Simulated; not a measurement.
Rb2Te:
```
CELL_PARAMETERS angstrom
      0.00000     4.21617     4.21617
      4.21617     0.00000     4.21617
      4.21617     4.21617     0.00000
ATOMIC_POSITIONS crystal
  Rb 0.25000 0.25000 0.25000
  Rb 0.75000 0.75000 0.75000
  Te 0.00000 0.00000 0.00000
```

Relaxed with PBEsol. Special points in fractions of this cell's reciprocal vectors: Γ (0.000, 0.000, 0.000); X (0.500, 0.000, 0.500); U (0.625, 0.250, 0.625); K (0.375, 0.375, 0.750); L (0.500, 0.500, 0.500); W (0.500, 0.250, 0.750).

Question: List the band energies nearest the valence-band maximum at these points for PBEsol with spin–orbit coupling (plane waves, PAW).

Answer: In eV from the valence-band maximum; about four levels below and three above (degenerate sets whole), none deeper than 8.9 eV; points with the same levels are listed once.

```tsv
k	below	above
Γ	-0.23 -0.23 -0.23 -0.23	1.71 1.71 4.16 4.16 4.16 4.16
X	-0.31 -0.31 0.00 0.00	2.76 2.76 3.78 3.78
U	-0.39 -0.39 -0.10 -0.10	2.94 2.94 4.05 4.05
L	-0.38 -0.38 -0.07 -0.07	3.66 3.66 3.93 3.93
W	-0.44 -0.44 -0.11 -0.11	2.93 2.93 4.37 4.37
```

Space group Fm-3m (anti-fluorite). The workflow started from a Materials Project entry (that database holds measured and hypothetical structures alike); the Crystallography Open Database copy checked does not list it. Whether it is the stable phase at ambient conditions was not checked. The cell was relaxed with PBEsol under the symmetry of its start; its stability against distortions is not shown here.

Potentials: the later of the program's two PAW sets.
